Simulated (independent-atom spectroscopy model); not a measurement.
**Angle-resolved photoemission from 0.38 nm SiO₂ on InP**

Simulated: angle-resolved photoelectron peak ratio of a uniform film on a substrate, with effective attenuation lengths from TPP-2M inelastic mean free paths (nominal band gaps) corrected for elastic scattering by the single-scattering albedo, Dirac-Hartree-Slater cross sections, magic-angle geometry in the dipole approximation. Angles are from the surface normal. Film SiO₂ (2.02 g/cm³) on InP (4.81 g/cm³), photon energy 9251.7 eV, peaks Si 1s (film) and In 2p3/2 (substrate).

Attenuation lengths: 15.6 nm for the film peak in the film, 12.1 nm for the substrate peak in the film and 8.48 nm in the substrate.

The ratio is R = R∞·[1 − exp(−d/(L_f cos θ))]/exp(−d/(L_s cos θ)), with L_f and L_s the first two lengths and R∞ = 0.3092 the ratio of the bulk signals, which holds the third.

```
emission angle (°)  film/substrate ratio
                 0               0.00768
                10               0.00780
                20               0.00818
                30               0.00890
                40                0.0101
                45                0.0110
                50                0.0121
                55                0.0136
```
